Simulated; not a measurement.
The relaxed structure here is a generated cell of Fe: the first start was made by a random draw of sites in a space group, and the end was not matched to a known phase here, so it may be hypothetical. Known forms of Fe include space group No. 229.

One stationary structure of Fe. Space group Pm-3m (No. 221), AFLOW prototype A_cP1_221_a (A_h). Method: PBEsol (plane waves to 420 eV, PAW, scalar-relativistic).

Space group Pm-3m (No. 221); a = b = c = 2.3275 Å, α = β = γ = 90.00°

```
atom  site  symmetry       x       y       z
----  ----  --------  ------  ------  ------
Fe      1b      m-3m  0.5000  0.5000  0.5000
```

* **Volume per atom**: 12.61 Å³
* **Band gap**: zero (metallic)
* **Density of states at the Fermi level**: about 0.67 states/eV/atom (0.05 eV Fermi–Dirac broadening, 20×20×20 k-mesh)
* **Magnetic moment**: net 2.33 μB/atom, ferromagnetic
* **Shortest distances**: Fe–Fe 2.33 Å
* **k-mesh**: 20×20×20

Spin state reached: ferromagnetic (net 2.33 μB/atom), from parallel starting moments; other spin orders were not run from this start.

The run could not lower the symmetry of its start; a shaken copy of this end point relaxes with PBEsol to Im-3m (No. 229), 0.86 eV/atom lower.
